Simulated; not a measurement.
CaF2 (fluorite)

```yaml
crystal:
  lattice:
    - [0.00000, 2.71023, 2.71023]
    - [2.71023, 0.00000, 2.71023]
    - [2.71023, 2.71023, 0.00000]
  atoms:
    - { symbol: Ca, position: [0.00000, 0.00000, 0.00000] }
    - { symbol: F, position: [0.75000, 0.75000, 0.75000] }
    - { symbol: F, position: [0.25000, 0.25000, 0.25000] }
```

The atoms are displaced by Q × the pattern below (from a DFPT mode at Γ, largest move 1; Q in Å), at fixed cell. It is one choice among 3 degenerate patterns.

| atom | x | y | z |
|---|---|---|---|
| Ca1 | 0.000 | 0.000 | 0.948 |
| F2 | 0.000 | 0.000 | -1.000 |
| F3 | 0.000 | 0.000 | -1.000 |

Calculation: PBEsol (plane waves to 420 eV, PAW, scalar-relativistic). k mesh 9×9×9 (Γ-centred), Fermi-Dirac smearing 0.05 eV. CaF2 was relaxed with its symmetry unable to fall. The relaxation of CaF2 began in Pca2_1 and ended in this group.

| Q (Å) | −dE/dQ from forces (eV/Å) |
|---|---|
| -0.180 | 3.213 |
| -0.150 | 2.644 |
| -0.120 | 2.088 |
| -0.090 | 1.547 |
| -0.060 | 1.021 |
| -0.030 | 0.507 |
| 0.000 | 0.000 |
| 0.030 | -0.507 |
| 0.060 | -1.021 |
| 0.090 | -1.547 |
| 0.120 | -2.088 |
| 0.150 | -2.644 |
| 0.180 | -3.213 |

Task: What harmonic wavenumber does the curvature at Q = 0 give?

Result: 249 cm⁻¹. E″ = 16.88 eV/Å², M = Σ mᵢ|uᵢ|² = 74.0 u, ν̃ = 521.5·√(|E″|/M).

(For displaced atoms, the force is minus the slope of the energy, and its curvature is a force constant, which sets phonon frequencies.)
